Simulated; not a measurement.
GeTe:
```
GeTe
1.0
    2.08877     1.20595     3.66979
   -2.08877     1.20595     3.66979
    0.00000    -2.41190     3.66979
Ge Te
1 1
Cartesian
  0.00000   0.00000   2.55361
  0.00000   0.00000   8.45576
```

Relaxed with HSE06. Special points in fractions of this cell's reciprocal vectors: Γ (0.000, 0.000, 0.000); T (0.500, 0.500, 0.500); H2 (0.761, 0.239, 0.500); H0 (0.500, -0.239, 0.239); L (0.500, 0.000, 0.000); S0 (0.369, -0.369, 0.000); S2 (0.631, 0.000, 0.369); F (0.500, 0.000, 0.500).

Task: List the band energies nearest the valence-band maximum at these points for HSE06 in a plane-wave PAW code.

Result: In eV from the valence-band maximum; about four levels below and three above (degenerate sets whole), none deeper than 8.9 eV; points with the same levels are listed once.

```
k                     below           above
--  -----------------------  --------------
Γ   -5.33 -2.21 -2.00 -2.00  2.92 3.74 3.74
T         -1.76 -1.76 -0.25  1.20 1.20 1.74
H2        -5.39 -5.19 -0.96  1.70 5.72 5.77
L         -2.36 -2.28 -0.31  0.75 1.02 1.54
S0        -5.72 -3.53 -2.87  3.61 4.13 5.39
F   -8.46 -5.78 -3.97 -3.93  2.39 6.00 6.74
```

Space group R3m. The cell was relaxed with HSE06 under the symmetry of its start. The hybrid was solved on a coarse mesh, the path and, where they were found, the r²SCAN edge points; its band edges are the extreme levels among these. Spin–orbit coupling is left out wherever it is not named.

Potentials: the later of the program's two PAW sets.
